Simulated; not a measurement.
EuO:
```cif
data_EuO
_chemical_formula_sum 'Eu1 O1'
_space_group_name_H-M_alt 'P 1'
_space_group_IT_number 1
_cell_length_a 3.56906
_cell_length_b 3.56906
_cell_length_c 3.56906
_cell_angle_alpha 60.000
_cell_angle_beta 60.000
_cell_angle_gamma 60.000
loop_
_space_group_symop_operation_xyz
  'x, y, z'
loop_
_atom_site_label
_atom_site_type_symbol
_atom_site_fract_x
_atom_site_fract_y
_atom_site_fract_z
_atom_site_occupancy
Eu1 Eu 0.00000 0.00000 0.00000 1
O1 O 0.50000 0.50000 0.50000 1
```
Starting moments (μB, in the order of the atoms Eu O): 7.1 -0.1.

Relaxed with r²SCAN in a plane-wave PAW code. Indices refer to the conventional cell of Fm-3m, a = 5.0474 Å, b = 5.0474 Å, c = 5.0474 Å, α = 90.00°, β = 90.00°, γ = 90.00°.

Problem. Simulate the powder diffraction pattern (Cu Kα, λ = 1.54184 Å; lines above 1 %) up to 2θ = 90°.

Solution. Simulated powder pattern, Cu Kα, λ = 1.54184 Å (kinematic, ideal powder, no thermal factors, no anomalous dispersion; the 30 strongest lines at most, above 1 %, up to 2θ = 90°):

```tsv
2θ (°)	d (Å)	I/Imax (%)	hkl
30.68	2.914	100	(111)
35.57	2.524	80	(200)
51.19	1.785	55	(220)
60.87	1.522	45	(311)
63.89	1.457	18	(222)
75.32	1.262	8.4	(400)
83.48	1.158	19	(331)
86.17	1.129	24	(420)
```

The cell was relaxed with r²SCAN under the symmetry of its start. The final state is ferromagnetic, chosen from 3 collinear starts compared on coarse meshes (ties went to the first, and starts can fall back to one state), not a proven ground state. Textbook magnetic order: ferromagnetic. The 4f shell is in the valence, and the state reached may lie above the lowest one. Other orbital occupations within this spin state were not tried. No Hubbard U is applied. Scalar-relativistic: spin–orbit coupling is off unless named, which matters more the heavier the elements.

Potentials: the later of the program's two PAW sets.
